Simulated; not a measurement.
K2GeF6:
Space group P-3m1 (No. 164); a = 5.6103 Å, b = 5.6103 Å, c = 4.6137 Å, α = 90.00°, β = 90.00°, γ = 120.00°

```tsv
atom	site	symmetry	x	y	z
K	2d	3m.	0.6667	0.3333	0.2991
Ge	1a	-3m.	0.0000	0.0000	0.0000
F	6i	.m.	0.1539	0.3077	0.2195
```

Relaxed with r²SCAN.

Task: Tabulate the valence density and the electron localisation function along the shortest K–F contact (2.82 Å), the unnamed program at the r²SCAN level (PAW).

Result: 

```
distance from K (Å)  density (e/Å³)   ELF
-------------------  --------------  ----
0.28                           4.13  0.72
0.42                           3.67  0.83
0.56                           2.74  0.87
0.71                           1.72  0.88
0.85                           0.93  0.84
0.99                           0.46  0.74
1.13                           0.22  0.43
1.27                           0.11  0.09
1.41                           0.07  0.02
1.55                           0.07  0.02
1.69                           0.12  0.14
1.84                           0.23  0.45
1.98                           0.48  0.68
2.12                           1.05  0.78
2.26                           2.42  0.81
2.40                           5.20  0.79
2.54                           9.08  0.69
```

The density is the valence pseudo-density with augmentation charge, so density and ELF within about 1 Å of a nucleus are not all-electron values.

The workflow started from a Materials Project entry (that database holds measured and hypothetical structures alike); the Crystallography Open Database files this formula in space group No. 164, but the cells were not matched. Whether it is the stable phase at ambient conditions was not checked. The r²SCAN relaxation kept the symmetry of its start; its stability against distortions is not shown here.

Potentials: the later of the program's two PAW sets.
